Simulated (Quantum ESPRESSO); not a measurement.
Field gradients of CsCaCl₃ from the PAW reconstruction of the field gradient on a scalar-relativistic PBE ground state (a modified build of Quantum ESPRESSO, JTH datasets), 25 Ha, k-mesh 4×4×4 through Γ:

```
CELL_PARAMETERS angstrom
     -3.81320     3.81320     5.45101
      3.81320    -3.81320     5.45101
      3.81320     3.81320    -5.45101
ATOMIC_POSITIONS crystal
  Cs 0.75000 0.25000 0.50000
  Cs 0.25000 0.75000 0.50000
  Ca 0.00000 0.00000 0.00000
  Ca 0.50000 0.50000 0.00000
  Cl 0.72405 0.22405 0.94810
  Cl 0.27595 0.77595 0.05190
  Cl 0.22405 0.27595 0.50000
  Cl 0.77595 0.72405 0.50000
  Cl 0.25000 0.25000 0.00000
  Cl 0.75000 0.75000 0.00000
```
Geometry: a computed entry of the Materials Project; it was not checked against measured cells. It is CsCaCl3 in I4/mcm; whether this form has been observed was not checked. Stability against distortions was not tested.

Vzz is the sum of three terms, each taken along its main axis: the smooth valence density, the ions (nucleus and frozen core) with the augmentation charges of all other spheres, and the all-electron minus smooth density in the atom's own sphere. The split hangs on the datasets.  Cores are frozen. Against all-electron runs on small test molecules, this scheme's |Vzz| missed by −3 to −9 % on Cl. Cs, Ca had no test against all-electron runs. Spin–orbit coupling is left out, a limit on Cs.

| site | smooth valence density | ions and other spheres | own sphere | Vzz (a.u.) |
|---|---|---|---|---|
| Cs (atoms 1, 2) | -0.007 | 0.007 | ___ | ___ |
| Ca (atoms 3, 4) | 0.006 | -0.006 | ___ | ___ |
| Cl1 (atoms 5, 6, 7, 8) | -0.222 | 0.242 | ___ | ___ |
| Cl2 (atoms 9, 10) | -0.223 | 0.244 | ___ | ___ |

**Question.** Complete the blanks.

**Answer.** 
- Cs (atoms 1, 2), own sphere: -0.108
- Cs (atoms 1, 2), Vzz (a.u.): -0.108
- Ca (atoms 3, 4), own sphere: 0.022
- Ca (atoms 3, 4), Vzz (a.u.): 0.022
- Cl1 (atoms 5, 6, 7, 8), own sphere: 0.391
- Cl1 (atoms 5, 6, 7, 8), Vzz (a.u.): 0.412
- Cl2 (atoms 9, 10), own sphere: 0.398
- Cl2 (atoms 9, 10), Vzz (a.u.): 0.419
